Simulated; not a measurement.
A starting guess for Hf₂C:

```xyz
6
Lattice="4.5358 0.0000 0.0000 0.0000 4.5358 0.0000 0.0000 0.0000 6.9209" Properties=species:S:1:pos:R:3 pbc="T T T"
Hf     0.0000     0.0000     0.0000
Hf     2.2679     2.2679     0.0000
Hf     2.2679     0.0000     1.8687
Hf     0.0000     2.2679     5.0523
C      2.2679     0.0000     4.8447
C      0.0000     2.2679     2.0763
```

Problem. What pressure and largest force component does the unnamed program at the PBEsol level (PAW) find here?

Solution. -16.8 GPa and 4.40 eV/Å.

Problem. Cell and atoms are relaxed under the start's symmetry. What changes?

Solution. The volume shrinks by 38.7 % and the energy changes by -1863 meV/atom; space group P4/nmm. Structure at the end of this first relaxation, on a coarse k-mesh:
```xyz
6
Lattice="3.5792 0.0000 0.0000 0.0000 3.5792 0.0000 0.0000 0.0000 6.8100" Properties=species:S:1:pos:R:3 pbc="T T T"
Hf     0.0000     0.0000     0.0000
Hf     1.7896     1.7896     0.0000
Hf     1.7896     0.0000     2.5161
Hf     0.0000     1.7896     4.2939
C      1.7896     0.0000     4.9595
C      0.0000     1.7896     1.8505
```

A made-up cell: these elements were put on the sites of a structure type; neither database checked (COD, Materials Project) lists it. Whether it is the stable phase at ambient conditions was not checked. The PBEsol relaxation kept the symmetry of its start; whether a distortion lowers the energy is not shown. No spin polarisation was allowed. Spin–orbit coupling is left out wherever it is not named.

Potentials: the later of the program's two PAW sets.
